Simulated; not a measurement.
PaBi (CsCl-type structure)

Method: PBE with spin–orbit coupling; two-component spinors; PAW, 420 eV, Γ-centred 10×10×10 mesh, 0.05 eV Gaussian smearing; PAW files: the program's generated set soft_2.

```
Pa Bi
1.0
     3.80414    0.00000    0.00000
     0.00000    3.80414    0.00000
     0.00000    0.00000    3.80414
Pa Bi
1 1
Direct
  0.00000 0.00000 0.00000
  0.50000 0.50000 0.50000
```

This is a trial structure: such lanthanide and actinide compounds mostly take the rock-salt structure.

Starting moments: Pa 2.0 μB on each such atom, all parallel. Spin axis [001] (Cartesian).

The pressure at this geometry is 0.4 GPa.

Task: Which orbitals carry the states at the Fermi level, and how many states are there?

Result: Within 0.1 eV of it: Pa 5f 77 %, Pa 6d 19 % (shares among the projected shells; no valence p shell of Pa is among them). The Fermi level sits on a steep edge: the density of states is 3.5, 3.2 and 8.1 states/eV per cell at −0.1, 0 and +0.1 eV.

Density of states (tetrahedra, averaged over 0.4 eV; states/eV per cell of 2 atoms; energy in eV from the Fermi level; projections on Löwdin-orthogonalised atomic orbitals, summed over sites):

```tsv
E	total	Pa 5f j=7/2	Pa 6d	Pa 5f j=5/2	Bi 6p	Pa 7s
-5.65	0.0	0.0	0.0	0.0	0.0	0.0
-5.25	0.2	0.0	0.0	0.0	0.1	0.0
-4.85	0.5	0.0	0.1	0.0	0.2	0.1
-4.45	1.0	0.0	0.3	0.0	0.5	0.1
-4.05	2.0	0.1	0.6	0.0	1.1	0.2
-3.65	1.3	0.0	0.4	0.0	0.7	0.1
-3.25	1.0	0.0	0.4	0.0	0.5	0.0
-2.85	1.3	0.1	0.4	0.0	0.7	0.0
-2.45	1.5	0.1	0.4	0.1	0.8	0.0
-2.05	1.3	0.1	0.4	0.1	0.6	0.0
-1.65	1.1	0.1	0.4	0.1	0.5	0.0
-1.25	1.4	0.1	0.5	0.2	0.5	0.0
-0.85	2.5	0.2	1.0	0.4	0.8	0.0
-0.45	2.8	0.2	1.5	0.8	0.3	0.1
-0.05	4.7	0.6	1.1	2.7	0.1	0.1
0.35	8.5	1.4	0.6	6.2	0.1	0.1
0.75	7.1	3.7	0.6	2.5	0.2	0.0
1.15	7.9	6.5	0.4	0.8	0.1	0.0
1.55	7.3	5.2	1.0	0.5	0.4	0.1
1.95	1.4	0.6	0.5	0.1	0.1	0.1
2.35	2.5	0.3	1.7	0.1	0.1	0.1
2.75	2.8	0.3	1.8	0.1	0.2	0.1
3.15	1.8	0.1	1.1	0.0	0.1	0.1
```

Of the 1.54 f electrons on Pa, 1.05 have j = 5/2 and 0.49 have j = 7/2, a share of 68 % in j = 5/2. Without spin–orbit coupling the share would be 6/14 = 43 %, in the jj limit 100 %, so the shell stands 45 % of the way to jj coupling.

Timing: of two timed runs behind this (inputs of 2 atoms), the shorter took 48 s of wall time and the longer 4.5 min, on 2 threads (processor not recorded). Among them: PBE single point with spin-orbit coupling, 4.5 min. The program was a development build.
